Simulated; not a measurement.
## From formation energies to a reaction energy: Sn2Te3Se

Computed with DFT PBE, scalar-relativistic, plane waves, PAW. Settings: cutoff 420 eV, Γ-centred meshes spaced at most about 0.3 Å⁻¹, and about 0.25 Å⁻¹ or finer for metals (2π included), Gaussian smearing. No spin polarisation.

Energies over the elements count from the elements' standard structures at the same level, with no fitted energy shifts. The references include grey tin.

All energies are static (0 K, no zero-point motion). Weakly bound directions are ill-defined at this level, which has no dispersion term (SnSe Pnma). Spin–orbit coupling, which can matter for Te, is left out. The reference forms of Se and Te are held partly by dispersion forces, which this level lacks.

A trial structure of Sn2Te3Se (reached from: random cell; relaxed: space group P6/mmm (No. 191), a = 5.665 Å, c = 6.331 Å) has a formation energy of 0.104 eV/atom. At its composition the lowest mixture among the elements and 10 reference phases computed alike (others may be missing) consists of these:

```
       phase             source  ΔE_f (eV/atom)
  Te (solid)            element           0.000
 SnSe (Pnma)                COD          -0.439
SnTe (Fm-3m)  Materials Project          -0.288
```

Q: Write the balanced decomposition and find its energy per atom, per formula unit and per mole of formula units.

A: Balancing Sn, Te and Se gives Sn2Te3Se → 2 Te + SnSe + SnTe. The left side holds 6 atoms, and the products take 2/6 (Te), 2/6 (SnSe) and 2/6 (SnTe) of them. The mixture therefore lies at 2/6 × (0.000) + 2/6 × (-0.439) + 2/6 × (-0.288) = -0.242 eV/atom. The reaction energy is -0.242 − (0.104) = -0.346 eV/atom. Times 6 atoms that is -2.076 eV per Sn2Te3Se, and times 96.485 it is -200 kJ per mole of Sn2Te3Se. Decomposition is downhill, so the trial structure is unstable against this mixture.
